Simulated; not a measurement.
Polymorphs of BN, each relaxed with DFT-LDA with PAW potentials:

A: P6_222, a = b = 2.578 Å, c = 5.756 Å, α = β = 90.00°, γ = 120.00°

B: Pnma, a = 4.8059 Å, b = 2.5599 Å, c = 4.2503 Å, α = β = γ = 90.00°

C: wurtzite (P6_3mc), a = 2.5232 Å, b = 2.5232 Å, c = 4.1752 Å, α = 90.00°, β = 90.00°, γ = 120.00°

D: R3m, a = b = 2.4886 Å, c = 9.6795 Å, α = β = 90.00°, γ = 120.00°

E: rock salt (Fm-3m), a = b = c = 3.459 Å, α = β = γ = 90.00°

Q: Put the candidates in order of energy per atom at 0 K, lowest first, for LDA.

A: C (+0 meV/atom), D (+43 meV/atom), B (+219 meV/atom), A (+907 meV/atom), E (+1696 meV/atom)

Q: Give each one's gap.

A: A 3.65 eV; B 5.63 eV; C 4.93 eV; D 3.96 eV; E 1.58 eV.

Constructed cells (a structure type filled with these elements, in neither database checked): E. Typed or built starts, not in the databases checked: A. None of the five is the usual ambient phase, layered hexagonal BN. Weakly bound layers, chains or molecules computed without a dispersion correction, so cells and soft constants are ill determined: D. Unstable at this level: E. All cells were relaxed under the symmetry of their starts (and spin orders); stability against distortions was not tested throughout.

Energies hold the estimated change up to a 700 eV cutoff; steps of a few meV lie near the error of the meshes.

Potentials: the later of the program's two PAW sets.
